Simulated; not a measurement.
# PaSb3 (AuCu3-type structure)

The computed numbers are results of PBEsol, scalar-relativistic (collinear spin) in a plane-wave PAW code at 420 eV, 8×8×8 k-mesh, Gaussian smearing of 0.05 eV; PAW files: the program's generated set soft_2.

```xyz
4
Lattice="4.6240 0.0000 0.0000 0.0000 4.6240 0.0000 0.0000 0.0000 4.6240" Properties=species:S:1:pos:R:3 pbc="T T T"
Pa    0.0000    0.0000    0.0000
Sb    0.0000    2.3120    2.3120
Sb    2.3120    2.3120    0.0000
Sb    2.3120    0.0000    2.3120
```

This is a trial structure made by placing the elements on a prototype's sites, so it needn't be the stable form.

Magnetic state: non-magnetic, site spin moments none.

The cell above was scaled in volume, its shape and atoms being fixed by the lattice's symmetry. Energies are counted from the cell above.

Cell and atoms are those of this level's equilibrium.

```tsv
V (Å³/atom)	ΔE (meV/atom)	P from the stress (GPa)
23.728	10.95	3.79
24.223	2.49	1.74
24.717	0.00	-0.09
25.211	2.88	-1.74
25.706	10.56	-3.21
```

Problem. Do the energies and the pressures agree? Compare −ΔE/ΔV between neighbouring points (1 meV/Å³ = 0.1602 GPa) with the mean of their pressures.

Solution. 
```csv
interval (Å³/atom),−ΔE/ΔV (GPa),mean P (GPa)
23.73 to 24.22,2.7,2.8
24.22 to 24.72,0.8,0.8
24.72 to 25.21,-0.9,-0.9
25.21 to 25.71,-2.5,-2.5
```
They differ by 0.03 GPa at most.

Problem. What do the two routes give for V0, B0 and B0′?

Solution. A third-order Birch–Murnaghan fit of the energies: V0 = 24.69 Å³/atom, B0 = 87 GPa, B0′ = 4.4. A polynomial of P in ln V, with B = −dP/d ln V at P = 0: V0 = 24.69 Å³/atom, B0 = 87 GPa, B0′ = 4.5.

B0·V0 = 87.2 GPa × 24.69 Å³ = 13.44 eV/atom sets the scale: near the minimum ΔE ≈ ½ B0 V0 x², with x = V/V0 − 1, and a pressure of 0.9 GPa squeezes the volume by about 1 %. At the ends of the curve: x = −3.9 % predicts 10.2 meV/atom and the run gives 11.0; x = +4.1 % predicts 11.4 meV/atom and the run gives 10.6. Compression costs more and expansion less than the parabola says, since the crystal stiffens as it shrinks; B0′ measures that.

These numbers lack spin–orbit coupling. The starting moments died out; a magnetic state reached from other starts isn't excluded. The run is a metal.

Run times: 5 of the runs behind this (inputs of 4 atoms) took 3.9 to 8.7 s of wall time each (median 4.2 s), on 4 threads (processor not recorded). Launch command: `dft run input.yaml --threads 4 --pin off --max-ram 4096MiB --backend cpu --events-out ev --progress --plain --runs-dir out`. The program was a development build.
